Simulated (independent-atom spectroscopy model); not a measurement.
Calculated thin-foil intensities (RBEB ionisation, xraylib yields and rates) for an ideal detector. Only a fixed set of main lines is modelled (Kα, Kβ; from Sc Lℓ, Lη, Lα, Lβ1-4,6,15, Lγ1-3; from Gd Mα and Mβ, which are rough), and Siegbahn partners within 80 eV are merged at their weighted mean. Lines under 0.5 % are left out. Conditions: 80 keV beam, spectrum up to 10 keV.

Question: Every element of the compound shows at least one peak. Which elements are present, and in what ratio?

| energy (keV) | relative intensity |
| --- | --- |
| 0.525 | 100.0 |
| 1.482 | 0.79 |
| 1.694 | 19.4 |
| 1.709 | 96.3 |
| 1.752 | 8.3 |
| 1.766 | 30.1 |
| 1.823 | 1.1 |
| 3.690 | 35.1 |
| 4.013 | 4.4 |
| 7.173 | 2.0 |
| 8.140 | 43.6 |
| 9.213 | 3.3 |
| 9.343 | 17.9 |
| 9.488 | 4.2 |
| 9.651 | 7.6 |

In this model the signal per atom, relative to the largest, is 0.312 for the peak at 0.525, 0.604 for the peak at 1.694, 1.00 for the peak at 1.709, 0.547 for the peak at 3.690.

Answer: RbCa₂Ta₃O₁₀. Assignments: 0.525 O Kα1,2, 1.482 Rb Lℓ, 1.694 Rb Lα1,2, 1.709 Ta Mα1,2, 1.752 Rb Lβ1, 1.766 Ta Mβ, 1.823 Rb Lβ3,4, 3.690 Ca Kα1,2, 4.013 Ca Kβ1,3, 7.173 Ta Lℓ, 8.140 Ta Lα1,2, 9.213 Ta Lβ4, 9.343 Ta Lβ1, 9.488 Ta Lβ3, 9.651 Ta Lβ2,15. Intensity over signal per atom gives O 100.0/0.312 ≈ 320, Rb 19.4/0.604 ≈ 32, Ta 96.3/1.00 ≈ 96, Ca 35.1/0.547 ≈ 64, in the ratio 10 : 1 : 3 : 2.
